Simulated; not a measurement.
Input:

In₂Au:
```
In2Au
1.0
    0.00000     3.34538     3.34538
    3.34538     0.00000     3.34538
    3.34538     3.34538     0.00000
In Au
2 1
Direct
  0.75000   0.75000   0.75000
  0.25000   0.25000   0.25000
  0.00000   0.00000   0.00000
```

This is the PBE-relaxed structure.

### Question
All from DFT-PBE with PAW potentials, unless another level is named. Give the density of states at the Fermi level.

### Answer
0.35 states/eV per atom (mean over ±0.08 eV).

### Question
And the formation energy from the elements (no fitted shifts)?

### Answer
-0.24 eV/atom.

Space group Fm-3m (fluorite or antifluorite type). The first step of the workflow began from a Materials Project structure, measured or hypothetical; the Crystallography Open Database files this formula in space group No. 225, but the cells were not matched. Its standing as an ambient phase is unchecked. Symmetry was held in the PBE relaxation; its stability against distortions is not shown here. The references are the lowest solids computed at this level, not always the standard phases. Scalar-relativistic: spin–orbit coupling is off unless named, which matters more the heavier the elements.

Potentials: the earlier of the program's two PAW sets.
